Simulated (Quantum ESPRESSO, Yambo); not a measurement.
**Quasiparticle gap of Sr₂TiO₄**

```xyz
7
Lattice="-1.9481 1.9481 6.2972 1.9481 -1.9481 6.2972 1.9481 1.9481 -6.2972" Properties=species:S:1:pos:R:3 pbc="T T T"
O      0.0000     0.0000    10.6042
O      0.0000     0.0000     1.9902
O      0.0000     1.9481     0.0000
O      1.9481     0.0000     0.0000
Ti     0.0000     0.0000     0.0000
Sr     0.0000     0.0000     8.1278
Sr     0.0000     0.0000     4.4666
```

The geometry is that of Materials Project entry mp-5532, symmetrised and not relaxed again.

Starting point: norm-conserving LDA (Quantum ESPRESSO, 84 Ry, without SOC). G0W0 in Yambo: 4×4×4 Γ-centred k mesh, bands 2 to 113 and a 6 Ry block in the screening, 113 bands in G with the Bruneval-Gonze terminator, plasmon pole fitted at 27.2 eV.

The LDA gap along the band path is 1.96 eV and the LDA gap between the mesh's edge points (X → Γ) comes out as 1.96 eV. The G0W0 gap between the same points is 3.95 eV, the LDA smallest direct gap on the mesh (at Γ) is 2.12 eV and the G0W0 direct gap at that point comes out as 4.14 eV.

| k point | band | E LDA (eV) | E QP (eV) | shift (eV) | Z |
|---|---|---|---|---|---|
| Γ | VB | -0.17 | -0.64 | -0.47 | 0.78 |
| Γ | CB | 1.96 | 3.51 | 1.55 | 0.79 |
| X | VB | 0.00 | -0.44 | -0.44 | 0.78 |
| X | CB | 4.16 | 5.72 | 1.57 | 0.77 |
| N | VB | -0.30 | -0.77 | -0.47 | 0.78 |
| N | CB | 3.17 | 4.72 | 1.56 | 0.77 |
| P | VB | -0.21 | -0.56 | -0.36 | 0.78 |
| P | CB | 4.23 | 5.79 | 1.57 | 0.75 |
| Z | VB | -0.28 | -0.71 | -0.44 | 0.78 |
| Z | CB | 1.96 | 3.52 | 1.55 | 0.79 |

Energies count from the LDA valence-band maximum.

Convergence of the G0W0 settings was not tested.
